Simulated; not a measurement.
Crystals of one structure type (CsCl type), relaxed and computed with PBEsol (plane waves, PAW).

```csv
crystal,a (Å),ΔH_f (eV/atom),G_Hill (GPa),"highest Γ mode, no LO–TO term (cm⁻¹)",Θ_D (K),K_Hill (GPa)
MoP,2.974,-0.48,144,214,595,255
ZrMo,…,…,…,…,…,…
TeMo,3.295,0.25,113,147,417,174
MoW,3.142,-0.01,143,186,411,302
```

**Question.** Complete the blanks.

**Answer.** 
- ZrMo, a (Å): 3.299
- ZrMo, ΔH_f (eV/atom): 0.07
- ZrMo, G_Hill (GPa): 23.3
- ZrMo, highest Γ mode, no LO–TO term (cm⁻¹): 203
- ZrMo, Θ_D (K): 212
- ZrMo, K_Hill (GPa): 162

Constructed cells (a structure type filled with these elements, in neither database checked): MoP, CsCl type. Typed or built starts, not in the databases checked: ZrMo, CsCl type; TeMo, CsCl type; MoW, CsCl type. All cells were relaxed under the symmetry of their starts (and spin orders); stability against distortions was not tested throughout. Rows with no word on spin ran without spin polarisation. Spin–orbit coupling is left out wherever it is not named.

Potentials: the earlier of the program's two PAW sets. The files were generated under PBE; for other functionals the program regenerates the frozen cores, and for LDA and PBEsol the local potential too.

Formation energies count from the lowest solids of the elements computed at the same level, not from gases.
